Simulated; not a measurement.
AuIr:
```yaml
crystal:
  lattice:
    - [2.55262, 0.00000, 0.00000]
    - [0.00000, 4.72990, 0.00000]
    - [0.00000, 0.00000, 26.00000]
  atoms:
    - { symbol: Au, position: [0.00000, 0.00000, 0.50000] }
    - { symbol: Ir, position: [0.50000, 0.50000, 0.50000] }
```
Free-standing layer in the xy plane with vacuum along z and no interaction between images.

Relaxed with PBE. Special points in fractions of this cell's reciprocal vectors: Γ (0.000, 0.000, 0.000); X (0.500, 0.000, 0.000); S (0.500, 0.500, 0.000); Y (0.000, 0.500, 0.000).

Problem. List the band energies nearest the Fermi level at these points for plane-wave PAW PBE.

Solution. In eV from the Fermi level; about four levels below and three above (degenerate sets whole), none deeper than 8.9 eV; points with the same levels are listed once.

| k | below | above |
|---|---|---|
| Γ | -3.09 -3.05 -1.67 -0.81 | 0.01 1.01 1.35 |
| X | -2.94 -2.23 -2.01 -0.53 | 0.10 3.60 5.40 |
| S | -4.01 -2.10 -1.70 -0.07 | 0.10 0.39 1.93 |
| Y | -2.35 -1.86 -1.64 -1.13 | 0.26 0.97 4.21 |

Space group Pmmm. The layer was typed in or built on a layer type; whether it exists free-standing was not checked. It is flat by the symmetry kept. The cell was relaxed with PBE under the symmetry of its start; its stability against distortions is not shown here. The run is not spin-polarised. Scalar-relativistic: spin–orbit coupling is off unless named, which matters more the heavier the elements.

Potentials: the later of the program's two PAW sets.
